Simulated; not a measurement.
Task: SiO2 in space group P6_222 (No. 180; Si on 3c, O on 6j) is relaxed with PBE in a plane-wave PAW code. What lattice parameters of the conventional cell result?

Result: a = 5.105 Å, c = 5.585 Å.

Task: Give the free coordinates with the occupied sites.

Result: In one choice of origin and axes:

| atom | site | symmetry | x | y | z |
|---|---|---|---|---|---|
| Si | 3c | 222 | 0.5000 | 0.0000 | 0.0000 |
| O | 6j | ..2 | 0.4160 | 0.2080 | 0.1667 |

Task: Is it a metal or does it have a gap at this level?

Result: A gap of 5.54 eV, indirect.

This is a known high-temperature phase of the composition, computed here at zero pressure and temperature. Symmetry was held in the PBE relaxation; whether a distortion lowers the energy is not shown.

Potentials: the later of the program's two PAW sets.
